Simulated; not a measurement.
ZnO:
```cif
data_O2Zn2
_chemical_formula_sum 'Zn2 O2'
_space_group_name_H-M_alt 'P63mc'
_space_group_IT_number 186
_space_group_name_Hall 'P 6c -2c'
_cell_length_a 3.23502
_cell_length_b 3.23502
_cell_length_c 5.21142
_cell_angle_alpha 90.000
_cell_angle_beta 90.000
_cell_angle_gamma 120.000
loop_
_atom_site_label
_atom_site_type_symbol
_atom_site_symmetry_multiplicity
_atom_site_Wyckoff_symbol
_atom_site_fract_x
_atom_site_fract_y
_atom_site_fract_z
_atom_site_occupancy
Zn1 Zn 2 b 0.33333 0.66667 0.00033 1
O1 O 2 b 0.33333 0.66667 0.37998 1
```

Relaxed at zero pressure with r²SCAN (plane waves, PAW).

Q: The volume is lowered by 9 % and shape and atoms relax at that volume. What pressure results, and how do the axes share the change?

A: 17.4 GPa; a -3.1 %, b -3.1 %, c -3.2 %; the energy rises by 53 meV/atom.

Q: The gap sampled on the k-mesh is 1.23 eV before. And after?

A: 1.37 eV.

Q: Give the new structure.

A: 
Space group P6₃mc (No. 186); a = 3.1363 Å, b = 3.1363 Å, c = 5.0455 Å, α = 90.00°, β = 90.00°, γ = 120.00°

| atom | site | symmetry | x | y | z |
|---|---|---|---|---|---|
| Zn | 2b | 3m. | 0.3333 | 0.6667 | 0.0002 |
| O | 2b | 3m. | 0.3333 | 0.6667 | 0.3801 |

The phase is kept; no other phase was compared at this pressure.

Space group P6_3mc (wurtzite). Symmetry was held in the r²SCAN relaxation; of distortions, only those at the zone centre were tested.

Potentials: the earlier of the program's two PAW sets. The files were generated under PBE; for other functionals the program regenerates the frozen cores, and for LDA and PBEsol the local potential too.
